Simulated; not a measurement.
SiCO₄:
Space group I-4 (No. 82); a = b = 4.356 Å, c = 6.551 Å, α = β = γ = 90.00°

```json
[
 {"atom": "Si", "site": "2a", "symmetry": "-4..", "x": "0.0000", "y": "0.0000", "z": "0.0000"},
 {"atom": "C", "site": "2c", "symmetry": "-4..", "x": "0.0000", "y": "0.5000", "z": "0.2500"},
 {"atom": "O", "site": "8g", "symmetry": "1", "x": "0.1452", "y": "0.2812", "z": "0.1317"}
]
```
(The calculation used a cell of 6 atoms; values per cell refer to that cell.)

Relaxed at zero pressure with r²SCAN (plane waves, PAW).

**Question.** The volume is lowered by 6 % and shape and atoms relax at that volume. What pressure results, and how do the axes share the change?

**Answer.** 4.7 GPa; a -2.9 %, b -2.9 %, c -0.4 %; the energy rises by 9 meV/atom.

**Question.** The gap sampled on the k-mesh is 7.91 eV before. And after?

**Answer.** 8.21 eV.

**Question.** Give the new structure.

**Answer.** 
Space group I-4 (No. 82); a = 4.231 Å, b = 4.231 Å, c = 6.527 Å, α = 90.00°, β = 90.00°, γ = 90.00°

| atom | site | symmetry | x | y | z |
|---|---|---|---|---|---|
| Si | 2a | -4.. | 0.0000 | 0.0000 | 0.0000 |
| C | 2c | -4.. | 0.0000 | 0.5000 | 0.2500 |
| O | 8g | 1 | 0.1599 | 0.2827 | 0.1318 |

The phase is kept; no other phase was compared at this pressure.

The start of the workflow was typed in or built on a structure type; neither database checked (COD, Materials Project) lists it. Its standing as an ambient phase is unchecked. The cell was relaxed with r²SCAN under the symmetry of its start; its stability against distortions is not shown here.

Potentials: the earlier of the program's two PAW sets. The files were generated under PBE; for other functionals the program regenerates the frozen cores, and for LDA and PBEsol the local potential too.
